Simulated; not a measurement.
ScSi:
```cif
data_Sc4Si4
_chemical_formula_sum 'Sc4 Si4'
_space_group_name_H-M_alt 'Cmcm'
_space_group_IT_number 63
_space_group_name_Hall '-C 2c 2'
_cell_length_a 3.95156
_cell_length_b 9.82136
_cell_length_c 3.63593
_cell_angle_alpha 90.000
_cell_angle_beta 90.000
_cell_angle_gamma 90.000
loop_
_space_group_symop_operation_xyz
  'x, y, z'
  '-x, -y, -z'
  '-x, -y, z+1/2'
  'x, y, -z+1/2'
  'x, -y, -z'
  '-x, y, z'
  '-x, y, -z+1/2'
  'x, -y, z+1/2'
  'x+1/2, y+1/2, z'
  '-x+1/2, -y+1/2, -z'
  '-x+1/2, -y+1/2, z+1/2'
  'x+1/2, y+1/2, -z+1/2'
  'x+1/2, -y+1/2, -z'
  '-x+1/2, y+1/2, z'
  '-x+1/2, y+1/2, -z+1/2'
  'x+1/2, -y+1/2, z+1/2'
loop_
_atom_site_label
_atom_site_type_symbol
_atom_site_symmetry_multiplicity
_atom_site_Wyckoff_symbol
_atom_site_fract_x
_atom_site_fract_y
_atom_site_fract_z
_atom_site_occupancy
Sc1 Sc 4 c 0.00000 0.13906 0.75000 1
Si1 Si 4 c 0.00000 0.58159 0.25000 1
```
(The calculation used a cell of 4 atoms; values per cell refer to that cell.)

Relaxed at zero pressure with DFT-PBEsol with PAW potentials.

### Question
The volume is lowered by 3 % and shape and atoms relax at that volume. What pressure results, and how do the axes share the change?

### Answer
3.5 GPa; a -1.1 %, b -1.0 %, c -0.9 %; the energy rises by 6 meV/atom.

### Question
Give the new structure.

### Answer

Space group Cmcm (No. 63); a = 3.9067 Å, b = 9.7271 Å, c = 3.6020 Å, α = β = γ = 90.00°

| atom | site | symmetry | x | y | z |
|---|---|---|---|---|---|
| Sc | 4c | m2m | 0.0000 | 0.1394 | 0.7500 |
| Si | 4c | m2m | 0.0000 | 0.5817 | 0.2500 |

The phase is kept; no other phase was compared at this pressure.

The workflow started from a Materials Project entry (that database holds measured and hypothetical structures alike); the Crystallography Open Database copy checked does not list it. Whether it is the stable phase at ambient conditions was not checked. The cell was relaxed with PBEsol under the symmetry of its start; its stability against distortions is not shown here. No spin polarisation was allowed.

Potentials: the earlier of the program's two PAW sets. The files were generated under PBE; for other functionals the program regenerates the frozen cores, and for LDA and PBEsol the local potential too.
